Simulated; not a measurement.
According to plane-wave PAW PBEsol, GaAs in the tetragonal phase (P4_2/mnm; Ga on 4g, As on 4f) relaxes to a = 6.916 Å, c = 4.004 Å. Against the elements it lies at -23 kJ/mol of atoms, with no fitted shifts.

It is gapped at this level: 0.48 eV (smallest direct gap 0.49 eV). The valence maximum lies on the M–Γ line, 91 % of the way from M and the conduction minimum at Γ. The screened hybrid HSE06 puts the gap at 1.35 eV. Gap from PBEsol with spin–orbit coupling: 0.38 eV. Electrons at the band edge weigh 0.032 mₑ (isotropic). The hole mass is 0.13, 0.92, 0.92 mₑ (principal values).

An equation-of-state fit gives a bulk modulus of 62.4 GPa. The relaxed-ion elastic constants in GPa are C11 = 82.2, C12 = 57.6, C13 = 37.4, C33 = 134, C44 = 32.4, C66 = 28.1. The elastic constants imply a Debye temperature near 269 K. Without the LO–TO term the highest mode at Γ lies at 280 cm⁻¹.

The start of the workflow was typed in or built on a structure type; neither database checked (COD, Materials Project) lists it. It is not the phase usual at ambient conditions (space group No. 216). The cell was relaxed with PBEsol under the symmetry of its start; of distortions, only those at the zone centre were tested. The volume moved by 16 % from the start of the relaxation. The references are the lowest solids computed at this level, not always the standard phases. Scalar-relativistic: spin–orbit coupling is off unless named, which matters more the heavier the elements.

Potentials: the earlier of the program's two PAW sets. The files were generated under PBE; for other functionals the program regenerates the frozen cores, and for LDA and PBEsol the local potential too.
